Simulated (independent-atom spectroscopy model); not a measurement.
**X-ray reflectivity of Ir / InP**

Simulated: specular X-ray reflectivity by Parratt recursion with Névot-Croce roughness and Henke factors; no beam divergence or background; θ is the grazing angle of incidence, not 2θ. Photon energy 17479.3 eV; layers from the top.

```tsv
layer	density (g/cm³)	thickness (nm)	roughness of its top (nm)
Ir	20.55	16.4	0.1
InP	4.81	substrate	0.28
```

(θ (°), log₁₀ R): (0.080, -0.03), (0.110, -0.04), (0.140, -0.06), (0.170, -0.07), (0.200, -0.10), (0.230, -0.15), (0.260, -0.27), (0.290, -0.82), (0.320, -0.89), (0.350, -1.38), (0.380, -1.64), (0.410, -1.42), (0.440, -1.93), (0.470, -2.31), (0.500, -1.86), (0.530, -2.06), (0.560, -2.89), (0.590, -2.42), (0.620, -2.24), (0.650, -2.63), (0.680, -3.30), (0.710, -2.65), (0.740, -2.59), (0.770, -3.08), (0.800, -3.49), (0.830, -2.91), (0.860, -2.90), (0.890, -3.42), (0.920, -3.68), (0.950, -3.15), (0.980, -3.16), (1.010, -3.69), (1.040, -3.87), (1.070, -3.38), (1.100, -3.40), (1.130, -3.89), (1.160, -4.06), (1.190, -3.60), (1.220, -3.61), (1.250, -4.06), (1.280, -4.25), (1.310, -3.81), (1.340, -3.80), (1.370, -4.21), (1.400, -4.42), (1.430, -4.01), (1.460, -3.98), (1.490, -4.34), (1.520, -4.57), (1.550, -4.20)

The reflectivity stays below one half from 0.29° on. Away from its ends the grid shows 11 minima deeper than 0.02 in log₁₀ R, and log₁₀ R is -4.2 at 1.55°.
